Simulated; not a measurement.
A starting guess for Ir:

```xyz
14
Lattice="2.7150 0.0000 0.0000 -1.3575 2.3513 0.0000 0.0000 0.0000 31.0350" Properties=species:S:1:pos:R:3 pbc="T T T"
Ir     0.0000     1.5675    23.2763
Ir     1.3575     0.7838    25.4931
Ir     0.0000     0.0000    27.7099
Ir     0.0000     1.5675    29.9267
Ir     1.3575     0.7838     1.1084
Ir     0.0000     0.0000     3.3252
Ir     0.0000     1.5675     5.5420
Ir     1.3575     0.7838     7.7588
Ir     0.0000     1.5675     9.9756
Ir     0.0000     0.0000    12.1923
Ir     1.3575     0.7838    14.4091
Ir     0.0000     1.5675    16.6259
Ir     0.0000     0.0000    18.8427
Ir     1.3575     0.7838    21.0595
```

Problem. What pressure and largest force component does the unnamed program at the r²SCAN level (PAW) find here?

Solution. 1.8 GPa and 0.13 eV/Å.

Problem. Cell and atoms are relaxed under the start's symmetry. What changes?

Solution. The volume grows by 0.5 % and the energy changes by -1 meV/atom; space group P6_3/mmc. Structure at the end of this first relaxation, on a coarse k-mesh:
```xyz
14
Lattice="2.7210 0.0000 0.0000 -1.3605 2.3565 0.0000 0.0000 0.0000 31.0420" Properties=species:S:1:pos:R:3 pbc="T T T"
Ir     0.0000     1.5710    23.2815
Ir     1.3605     0.7855    25.5047
Ir     0.0000     0.0000    27.7134
Ir     0.0000     1.5710    29.9336
Ir     1.3605     0.7855     1.1084
Ir     0.0000     0.0000     3.3286
Ir     0.0000     1.5710     5.5373
Ir     1.3605     0.7855     7.7605
Ir     0.0000     1.5710     9.9837
Ir     0.0000     0.0000    12.1924
Ir     1.3605     0.7855    14.4126
Ir     0.0000     1.5710    16.6294
Ir     0.0000     0.0000    18.8496
Ir     1.3605     0.7855    21.0582
```

The start of the workflow was typed in or built on a structure type; the Crystallography Open Database copy checked does not list it. It is not the phase usual at ambient conditions (space group No. 225). The cell was relaxed with r²SCAN under the symmetry of its start; whether a distortion lowers the energy is not shown. The run is not spin-polarised. Spin–orbit coupling is left out wherever it is not named.

Potentials: the earlier of the program's two PAW sets. The files were generated under PBE; for other functionals the program regenerates the frozen cores, and for LDA and PBEsol the local potential too.
